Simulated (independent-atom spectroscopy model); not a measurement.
Ti₄Bi₂O₁₁: ion backscattering

Material: Ti₄Bi₂O₁₁, density 6.284 g/cm³ (from a DFT-relaxed cell). Simulated ion backscattering from a thin film (Rutherford cross sections with L'Ecuyer screening, mean atomic weights, no energy loss or resonances); ideal resolution, and atoms about as light as the ion give no peak.

Conditions: 3 MeV ⁷Li ions, scattering angle 120°.

```
energy (keV)  assignment  relative intensity  kinematic factor  cross section (b/sr)
         722           O                 4.1            0.2407                 0.115
        1926          Ti                13.9            0.6419                  1.08
        2712          Bi               100.0            0.9041                  15.6
```
